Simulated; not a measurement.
# Is this Si₃N₂ structure a true minimum?

The cell was found from a structure generator's guess, not taken from experiment.

These are results of DFT PBE, scalar-relativistic, plane waves, PAW, not measurements. Plane waves to 420 eV, a k mesh through Γ of 14×14×6 on the computed 5-atom cell and Gaussian smearing (0.10 eV); no spin polarisation.

The cell below (5 atoms, space group P-4m2 (No. 115)) is relaxed within its symmetry.

```yaml
crystal:
  lattice:
    - [2.73039, 0.00000, 0.00000]
    - [0.00000, 2.73039, 0.00000]
    - [0.00000, 0.00000, 7.24304]
  atoms:
    - { symbol: Si, position: [0.00000, 0.00000, 0.00000] }
    - { symbol: Si, position: [0.50000, 0.00000, 0.65772] }
    - { symbol: Si, position: [0.00000, 0.50000, 0.34228] }
    - { symbol: N, position: [0.50000, 0.00000, 0.38530] }
    - { symbol: N, position: [0.00000, 0.50000, 0.61470] }
```

For the test a repeat of it with 10 atoms (edges 2.73, 2.73, 14.49 Å) was strained at random (σ = 1.5 % a component), the atoms were moved at random (σ = 0.15 Å), and all was relaxed again on a coarse 8×8×2 mesh (in the run’s order of axes) with 0.20 eV smearing, with no symmetry imposed.

No dispersion correction is applied, so the spacing and binding between layers, chains or molecules are poorly described.

Question: Is the structure stable against such a distortion?

Answer: It doesn't return. The energy falls by 308 meV/atom on that mesh, the volume changes by -3.4 %, and the end has space group I4/mmm (No. 139) at a loose tolerance. Relaxed again on a 20×20×20 mesh with 0.10 eV smearing, the new structure lies 311 meV/atom below the first (mesh in the axes of the run's cell; the cell below is made exact in the group named). Space group I4/mmm (No. 139), tetragonal, a = 2.727 Å, c = 14.025 Å. Around Si on a site of symmetry 4/mmm lie 2 Si at 2.39 Å and 4 Si at 2.73 Å; Si on a site of symmetry 4mm has 5 N at 1.95 Å and 1 Si at 2.39 Å; around N lie 5 Si at 1.95 Å.

```xyz
5
Lattice="-1.3634 1.3634 7.0125 1.3634 -1.3634 7.0125 1.3634 1.3634 -7.0125" Properties=species:S:1:pos:R:3 pbc="T T T"
Si    0.0000    0.0000    7.0125
Si    0.0000    0.0000    4.6227
Si    0.0000    0.0000    9.4023
N     0.0000    0.0000    2.6734
N     0.0000    0.0000   11.3515
```

Wall time of the runs, where recorded: PBE single point (10 atoms), 9.1 s; PBE cell relaxation (3 runs, 5 to 10 atoms), 85 s to 5.1 min each. They ran on one thread of Arm Neoverse V1. Launch command: `dft run input.yaml --threads 1 --pin off --max-ram 2048MiB --backend cpu --events-out ev --progress --plain --runs-dir out`. The times give a sense of scale, and aren't a controlled comparison. The hosts were shared, so the times are rough. The program was a development build.
